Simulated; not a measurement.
How far is this Ti3Al2 from the hull?

Level of theory: DFT PBE, scalar-relativistic, plane waves, PAW. Settings: cutoff 420 eV, Γ-centred meshes spaced at most about 0.3 Å⁻¹, and about 0.25 Å⁻¹ or finer for metals (2π included), Gaussian smearing. No spin polarisation.

Formation energies are uncorrected and refer to the elements' standard structures at the same level.

Temperature and zero-point effects are left out.

The competitors are the elements and 7 reference phases of this chemical system (from databases or known types: Ti2Al, Ti3Al, Ti3Al5, Ti5Al11, TiAl, TiAl2, TiAl3), relaxed at the same level; other known phases may be missing.

The candidate was reached from: a relaxed cell, shaken at random and relaxed again.

```xyz
10
Lattice="-2.1030 2.1030 10.4194 2.1030 -2.1030 10.4194 2.1030 2.1030 -10.4194" Properties=species:S:1:pos:R:3 pbc="T T T"
Ti    0.0000    2.1030    6.1505
Ti    0.0000    0.0000   11.3229
Ti    0.0000    0.0000    4.2486
Ti    0.0000    2.1030    9.4583
Ti    2.1030    0.0000    6.1132
Ti    0.0000    0.0000    0.9407
Al    0.0000    0.0000   14.7182
Al    2.1030    0.0000    9.5085
Al    0.0000    0.0000    7.8427
Al    2.1030    0.0000    2.6330
```

Question: Into what would it decompose?

Answer: Its formation energy is 0.023 eV/atom. The lowest competing mixture at this composition is this:

```json
{"phase": "TiAl", "space group": "P4/mmm (No. 123)", "source": "COD", "share of atoms": "0.6000", "ΔE_f (eV/atom)": "-0.406"}
{"phase": "Ti3Al", "space group": "P6_3/mmc (No. 194)", "source": "COD", "share of atoms": "0.4000", "ΔE_f (eV/atom)": "-0.280"}
```

The mixture lies at -0.356 eV/atom, and the candidate lies 0.38 eV/atom above it. The candidate matches no cell in the subsets of the Crystallography Open Database and the Materials Project at hand. The margin is far too high for a likely synthesis.
